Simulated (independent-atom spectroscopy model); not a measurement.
# X-ray reflectivity of Bi₂Se₃ / GaN

Model calculation of the specular X-ray reflectivity by Parratt recursion with Névot-Croce roughness and Henke factors; no beam divergence or background; θ is the grazing angle of incidence, not 2θ. Photon energy 10000 eV; layers from the top.

| layer | density (g/cm³) | thickness (nm) | roughness of its top (nm) |
| --- | --- | --- | --- |
| Bi₂Se₃ | 6.23 | 42.3 | 0.36 |
| GaN | 6.15 | substrate | 0.95 |

| θ (°) | log₁₀ R |
| --- | --- |
| 0.07 | -0.02 |
| 0.09 | -0.02 |
| 0.11 | -0.03 |
| 0.13 | -0.03 |
| 0.15 | -0.04 |
| 0.17 | -0.05 |
| 0.19 | -0.06 |
| 0.21 | -0.08 |
| 0.23 | -0.11 |
| 0.25 | -0.20 |
| 0.27 | -0.53 |
| 0.29 | -0.89 |
| 0.31 | -1.08 |
| 0.33 | -1.34 |
| 0.35 | -1.40 |
| 0.37 | -1.60 |
| 0.39 | -1.76 |
| 0.41 | -1.79 |
| 0.43 | -1.93 |
| 0.45 | -2.09 |
| 0.47 | -2.12 |
| 0.49 | -2.19 |
| 0.51 | -2.34 |
| 0.53 | -2.42 |
| 0.55 | -2.43 |
| 0.57 | -2.52 |
| 0.59 | -2.65 |
| 0.61 | -2.69 |
| 0.63 | -2.71 |
| 0.65 | -2.80 |
| 0.67 | -2.91 |
| 0.69 | -2.93 |
| 0.71 | -2.96 |
| 0.73 | -3.05 |
| 0.75 | -3.13 |
| 0.77 | -3.16 |
| 0.79 | -3.18 |
| 0.81 | -3.26 |
| 0.83 | -3.34 |
| 0.85 | -3.36 |

The reflectivity stays below one half from 0.27° on. Away from its ends the grid shows no minima deeper than 0.02 in log₁₀ R, and log₁₀ R is -3.4 at 0.85°.
